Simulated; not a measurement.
Quarter-wave mirrors, gratings and waveguides shrink as index contrast grows, but a high index tends to come with a small gap.

The yardstick is MgF2. Wavelength 1064 nm (photon energy 1.17 eV). Each row is paired with the reference in a quarter-wave stack; only crystals with a gap above the photon energy were drawn.

Methods, by column: ε∞: PBE, linear response, mean over directions (which differ by under 30 %); gap: HSE06, on its own or a semilocal cell. The HSE06 gaps are on its own cell throughout.

Model phases, started by placing the elements on a structure type or from a typed cell, with no claim that they are known: 6H-ZnO. Runs started from generated or typed cells of the structure named: AlN. Spin–orbit coupling is left out unless named; in separate runs it moves the gap by AgI −0.22 eV (r²SCAN).

```tsv
crystal	ε∞	E_g (eV)
AgI (wurtzite)	5.05	2.53
6H-ZnO	5.44	2.42
MgF2 (rutile), reference	2.01	9.40
4H-ZnS	5.91	3.32
AlN (wurtzite)	4.55	5.62
```

Working rules: n = √ε∞; layer = λ/4n; stop band = (4/π) arcsin(|n − n_ref|/(n + n_ref)), arcsin in radians; Moss product n⁴E_g.

Q: Work out n, quarter wave, stop-band width and Moss product for AlN.

A: 
- n = √4.55 = 2.133
- quarter wave: 1064/(4 × 2.133) = 125 nm
- stop-band width: 127.3 × arcsin(|2.133 − 1.418|/(2.133 + 1.418)) = 25.8 % of the centre frequency
- Moss product: 2.133⁴ × 5.62 = 120 eV

Q: Rank all rows by stop-band width, highest first.

A: The same steps for every row:

```tsv
crystal	n	quarter wave (nm)	stop band (% of the centre frequency)	n⁴E_g (eV)
AgI (wurtzite)	2.247	118	29.0	64
6H-ZnO	2.332	114	31.3	72
MgF2 (rutile), reference	1.418	188	0.0	38
4H-ZnS	2.431	109	33.9	120
AlN (wurtzite)	2.133	125	25.8	120
```

Ranking by stop-band width, highest first: 4H-ZnS (33.9 ± 3.7) ≈ 6H-ZnO (31.3 ± 3.7) ≈ AgI (29.0 ± 3.7) ≈ AlN (25.8 ± 3.7). The ± follows from allowances picked for this note (ε∞ 12 %, 0.25 % of the centre frequency on the figure itself), carried to first order and added in quadrature, each row's own inputs moving alone; ≈ joins neighbours closer than their two ± added in quadrature. PBE makes gaps too small and so ε∞ too large, most of all in ZnO: its index, stop band and Moss product are too high by more than these allowances cover, and so is its place in the ranking.

By the computed gaps, two-photon absorption (gap under 2.33 eV) is open in no row, but AgI is a borderline case: the spin–orbit shift given above, left out here, would take its gap just under that limit. The Moss product runs from 38 to 120 eV, so it is a rough rule; rows at the high end give the most index for their gap.

ε∞ is the long-wavelength electronic value; dispersion raises indices towards the gap. HSE06 gaps come from coarse meshes and special points. Where several phases of a formula are at hand, those over 0.1 eV/atom above the lowest were not drawn (by r²SCAN where it compared them, else by the largest value; a layered or molecular lowest phase counts only with a dispersion term); other phases could lie lower still. Crystals of Pb, Bi, Tl or Hg, those whose gap spin–orbit coupling moves by over 0.3 eV, and those of Te, I or Sb with no such test at hand were not drawn. The rows are a sample and no shortlist: familiar crystals first, some related and some not, whatever their agreement with measurement; tables with many equal figures were not kept. Limits of the draw: gap 0.2 eV or more above the photon energy; for ε, a gap over 0.5 eV at its level, values under 300, no layered crystals; no unfamiliar magnets, and cubic perovskites only if shown or known to be stable. As a rule kept out of such tables: 4f compounds, open-shell compounds run without a Hubbard term, cells found unstable in the tests at hand, cells close to a higher symmetry, and runs set to a pressure or over 12 % in volume from the crystal's fullest run.
